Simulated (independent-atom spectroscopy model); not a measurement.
Calculated thin-foil intensities (RBEB ionisation, xraylib yields and rates) for an ideal detector. Only a fixed set of main lines is modelled (Kα, Kβ; from Sc Lℓ, Lη, Lα, Lβ1-4,6,15, Lγ1-3; from Gd Mα and Mβ, which are rough), and Siegbahn partners within 80 eV are merged at their weighted mean. Lines under 0.5 % are left out. Conditions: 200 keV beam, spectrum up to 20 keV.

Q: Every element of the compound shows at least one peak. Which elements are present, and in what ratio?

```csv
energy (keV),relative intensity
1.405,36.3
1.449,12.4
1.487,100.0
1.554,1.3
3.690,30.9
4.013,3.9
6.151,1.3
6.944,29.7
7.745,2.5
7.811,13.0
7.939,3.4
8.189,5.0
9.088,2.3
9.412,1.4
```

In this model the signal per atom, relative to the largest, is 1.00 for the peak at 1.405, 0.689 for the peak at 1.487, 0.851 for the peak at 3.690.

A: CaErAl₄. Assignments: 1.405 Er Mα1,2, 1.449 Er Mβ, 1.487 Al Kα1,2, 1.554 Al Kβ1,3, 3.690 Ca Kα1,2, 4.013 Ca Kβ1,3, 6.151 Er Lℓ, 6.944 Er Lα1,2, 7.745 Er Lβ4, 7.811 Er Lβ1, 7.939 Er Lβ3, 8.189 Er Lβ2,15, 9.088 Er Lγ1, 9.412 Er Lγ2,3. Intensity over signal per atom gives Er 36.3/1.00 ≈ 36, Al 100.0/0.689 ≈ 150, Ca 30.9/0.851 ≈ 36, in the ratio 1 : 4 : 1.
